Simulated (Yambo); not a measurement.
Yambo run on Se (space group R-3, No. 148). The wavefunctions are PBE (stringent potentials; Quantum ESPRESSO, PseudoDojo norm-conserving, 104 Ry, without SOC) ones on a 2×2×2 mesh (72 occupied bands); a = 6.346 Å, b = 6.346 Å, c = 6.346 Å, α = 114.44°, β = 114.44°, γ = 114.44°.

Yambo input:

```
rim_cut
gw0
dyson
el_el_corr
HF_and_locXC
cohsex
em1s
RandQpts= 1000000
RandGvec= 1 Ry
EXXRLvcs= 104 Ry
VXCRLvcs= 416 Ry
Chimod= "HARTREE"
% BndsRnXs
 55 | 531 |
%
NGsBlkXs= 12 Ry
% LongDrXs
 1.0 | 1.0 | 1.0 |
%
ExtendOut
% QPkrange
 2 | 2 | 72 | 72 |
 3 | 3 | 72 | 73 |
%
```

k points by index: 2 = L, 3 = F.

Table of the .qp output:

```
#    K-point    Band    Eo [eV]    E [eV]    E-Eo [eV]    Vxc [eV]    Vnlxc [eV]    Sc|Eo [eV]    Re(Z)    Im(Z)
#
    2    72    0.000000    -2.353821    -2.353821    -14.62771    -16.72509    -0.256444    1.000000    0.000000
    3    72    -0.081003    -2.389245    -2.308242    -14.59226    -16.22265    -0.677850    1.000000    0.000000
    3    73    1.167228    -0.494592    -1.661820    -14.09404    -10.57210    -5.183752    1.000000    0.000000
```
(The two width columns are left out.) Convergence of these settings isn't established.

Geometry relaxed with PBEsol.

This is not the ordinary phase of the substance.
